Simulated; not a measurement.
The relaxed structure here is a generated cell of AlN: the first start was made by placing the elements on the sites of a structure type, and the end was not matched to a known phase here, so it may be hypothetical. Known forms of AlN include space group No. 186, 216.

The end point of a relaxation of AlN. All values below come from PBE (plane waves to 420 eV, PAW, scalar-relativistic).

```
CELL_PARAMETERS angstrom
      2.61406     0.00000     0.00000
      0.00000     2.61406     0.00000
      0.00000     0.00000     2.61406
ATOMIC_POSITIONS crystal
  Al 0.00000 0.00000 0.00000
  N  0.50000 0.50000 0.50000
```

Question: Find the space group and the Wyckoff positions (tolerance 0.01 Å).

Answer: Space group Pm-3m (No. 221); a = b = c = 2.6141 Å, α = β = γ = 90.00°

| atom | site | symmetry | x | y | z |
|---|---|---|---|---|---|
| Al | 1a | m-3m | 0.0000 | 0.0000 | 0.0000 |
| N | 1b | m-3m | 0.5000 | 0.5000 | 0.5000 |

This is the CsCl type.

Question: Give the shortest distances between elements (the closest pairs, up to four, under 3.6 Å).

Answer: Al–N 2.26 Å; N–N 2.61 Å; Al–Al 2.61 Å.

| Item | Result |
|---|---|
| Volume per atom | 8.93 Å³ |
| Band gap | zero (metallic) |
| Density of states at the Fermi level | about 0.26 states/eV/atom (0.05 eV Fermi–Dirac broadening, 18×18×18 k-mesh) |

No spin polarisation in the result.

The run could not lose the symmetry of its start: the end is stationary, and may be a saddle point rather than a minimum.

All atoms sit on sites fixed by symmetry, so only the cell could relax.
